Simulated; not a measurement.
# Te₂As and its competing phases

Method: DFT PBE, scalar-relativistic, plane waves, PAW. All cells share a 420 eV cutoff and Γ-centred k meshes spaced at most about 0.3 Å⁻¹ (about 0.25 or finer for metals, 2π included). No spin polarisation.

The zero of energy is the elements' standard structures at the same level; no fitted shifts are applied.

These are static total energies at zero pressure. Weakly bound directions are ill-defined at this level, which has no dispersion term (Te3As2 C2/m). These runs have no spin–orbit coupling, which can matter for Te. In Te2As P4/mmm an odd number of electrons in the primitive cell allows no gap without spin; a larger cell or a magnetic state could open one. The reference forms of As and Te are held partly by dispersion forces, which this level lacks.

The competitors are the elements and 3 reference phases of this chemical system (from databases or known types: Te3As2, TeAs, TeAs2), relaxed at the same level; other known phases may be missing.

The candidate was reached from: Hg2Pt type (P4/mmm).

```cif
data_structure
_symmetry_space_group_name_H-M 'P4/mmm'
_symmetry_Int_Tables_number 123
_cell_length_a 4.6913
_cell_length_b 4.6913
_cell_length_c 3.9964
_cell_angle_alpha 90.000
_cell_angle_beta 90.000
_cell_angle_gamma 90.000
_cell_volume 87.95
loop_
_atom_site_label
_atom_site_type_symbol
_atom_site_symmetry_multiplicity
_atom_site_Wyckoff_symbol
_atom_site_fract_x
_atom_site_fract_y
_atom_site_fract_z
_atom_site_occupancy
Te1 Te 2 e 0.50000 0.00000 0.50000 1
As1 As 1 a 0.00000 0.00000 0.00000 1
```

The lowest competing mixture at this composition:

| phase | space group | source | share of atoms | ΔE_f (eV/atom) |
| --- | --- | --- | --- | --- |
| Te | - | element | 0.1667 | 0.000 |
| Te3As2 | C2/m (No. 12) | COD | 0.8333 | -0.016 |

Problem. What are the hull's energy here, the candidate's formation energy and its margin?

Solution. The hull lies at -0.013 eV/atom, the weighted sum of the last column. The candidate has 0.293 eV/atom, which is 0.31 eV/atom above it. The candidate matches no cell in the subsets of the Crystallography Open Database and the Materials Project at hand. A phase this far over the hull is unlikely to be made.
